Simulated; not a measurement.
What does the program print for the nuclei with this input?

The cell is a computed structure from the Materials Project (it need not be an observed phase), taken as it stands.

```yaml
crystal:
  lattice:
    - [5.496107, 0.0, 0.0]
    - [0.0, 7.265675, 0.0]
    - [-1.043458, 0.0, 9.336109]
  atoms:
    - { symbol: Na, position: [0.221138, 0.25, 0.094143] }
    - { symbol: Na, position: [0.750508, 0.020016, 0.275245] }
    - { symbol: Na, position: [0.750508, 0.479984, 0.275245] }
    - { symbol: Na, position: [0.249492, 0.979984, 0.724755] }
    - { symbol: Na, position: [0.249492, 0.520016, 0.724755] }
    - { symbol: Na, position: [0.778862, 0.75, 0.905857] }
    - { symbol: Sn, position: [0.259266, 0.75, 0.342382] }
    - { symbol: Sn, position: [0.740734, 0.25, 0.657618] }
    - { symbol: P, position: [0.288166, 0.25, 0.404907] }
    - { symbol: P, position: [0.711834, 0.75, 0.595093] }
    - { symbol: C, position: [0.319056, 0.75, 0.038042] }
    - { symbol: C, position: [0.680944, 0.25, 0.961958] }
    - { symbol: O, position: [0.099788, 0.75, 0.076741] }
    - { symbol: O, position: [0.644001, 0.25, 0.095123] }
    - { symbol: O, position: [0.508118, 0.75, 0.138643] }
    - { symbol: O, position: [0.175919, 0.079378, 0.319094] }
    - { symbol: O, position: [0.175919, 0.420622, 0.319094] }
    - { symbol: O, position: [0.57184, 0.25, 0.40217] }
    - { symbol: O, position: [0.761352, 0.75, 0.434956] }
    - { symbol: O, position: [0.238648, 0.25, 0.565044] }
    - { symbol: O, position: [0.42816, 0.75, 0.59783] }
    - { symbol: O, position: [0.824081, 0.579378, 0.680906] }
    - { symbol: O, position: [0.824081, 0.920622, 0.680906] }
    - { symbol: O, position: [0.491882, 0.25, 0.861357] }
    - { symbol: O, position: [0.355999, 0.75, 0.904877] }
    - { symbol: O, position: [0.900212, 0.25, 0.923259] }
kpoints:
  mp_grid: { grid: [4, 3, 3] }
scf:
  occupations: { method: fermi_dirac, width: 0.02 }
hamiltonian:
  xc: r2scan
  pseudopotentials: { kind: paw }
output:
  forces: true
  stress: true
  populations: true
  efg:
    quadrupole_moments_barn: { Na: 0.104, Sn: -0.132, O: -0.02558 }
    contact_densities: true
  write_density: true
  write_potential: true
  elf: true
  volumetric_format: npy
```

The quadrupole moment typed for Sn is that of the 23.9 keV Mössbauer state of ¹¹⁹Sn; the ground state has I = 1/2 and no quadrupole moment.

```sh
dft run input.yaml --threads 1 --pin off --max-ram 2560MiB --backend cpu --events-out ev --progress --plain --runs-dir out
```

Of the output, the block on the nuclei alone is shown; the set-up, the SCF iterations, energies, forces and stress are cut. One atom of each set with nearly equal values is shown.

```
--- PAW observables at the nuclei: V_zz in 10²¹ V/m², potentials from the cell's mean, atoms counted from 1 ---
  atom   1  Na V_zz =    +1.804104   η = 0.9026   by run symmetry: allowed   C_q = +4.5368 MHz
            electrostatic potential = -978.063280 V   contact ρ = 5892.618971 e/Å³
  atom   2  Na V_zz =    -0.600246   η = 0.3865   by run symmetry: allowed   C_q = -1.5094 MHz
            electrostatic potential = -978.083756 V   contact ρ = 5892.467114 e/Å³
  atom   7  Sn V_zz =    +6.641633   η = 0.3572   by run symmetry: allowed   C_q = -21.1984 MHz
            electrostatic potential = -8166.788902 V   contact ρ = 1235756.889113 e/Å³
  atom   9  P  V_zz =    -1.075658   η = 0.6613   by run symmetry: allowed
            electrostatic potential = -1487.381570 V   contact ρ = 15982.986840 e/Å³
  atom  11  C  V_zz =    +3.074486   η = 0.1793   by run symmetry: allowed
            electrostatic potential = -407.378857 V   contact ρ = 865.032254 e/Å³
  atom  13  O  V_zz =   +11.607836   η = 0.7999   by run symmetry: allowed   C_q = -7.1797 MHz
            electrostatic potential = -619.252293 V   contact ρ = 2152.256449 e/Å³
  atom  14  O  V_zz =   -12.029076   η = 0.9922   by run symmetry: allowed   C_q = +7.4402 MHz
            electrostatic potential = -619.346731 V   contact ρ = 2151.593076 e/Å³
  atom  15  O  V_zz =   +11.779551   η = 0.5612   by run symmetry: allowed   C_q = -7.2859 MHz
            electrostatic potential = -619.067263 V   contact ρ = 2152.481097 e/Å³
  atom  16  O  V_zz =    +8.797929   η = 0.0922   by run symmetry: allowed   C_q = -5.4417 MHz
            electrostatic potential = -619.658367 V   contact ρ = 2152.111732 e/Å³
  atom  18  O  V_zz =    +8.297216   η = 0.0744   by run symmetry: allowed   C_q = -5.1320 MHz
            electrostatic potential = -619.794035 V   contact ρ = 2151.970714 e/Å³
  atom  19  O  V_zz =    +8.292866   η = 0.1859   by run symmetry: allowed   C_q = -5.1293 MHz
            electrostatic potential = -619.629660 V   contact ρ = 2152.245991 e/Å³
```

Hardware: 1 thread of Arm Neoverse V2 (aarch64; 8 cores open to the job, memory cap 2.5 GiB, no GPU), a shared host with a load of 0.6 a core. Wall time 2.1 min, CPU time 2.1 min, peak memory 1.6 GiB.

The largest force is 0.8 eV/Å, so the atoms aren't at the calculated equilibrium and relaxing them would move these values. Without spin–orbit coupling (the program notes it for Sn) the gradients can shift by some per cent, and by up to a factor of two, as the program warns. With these PAW files V_zz is typically within 2 to 3 % of all-electron values, but misses above 10 % occur on Sn.
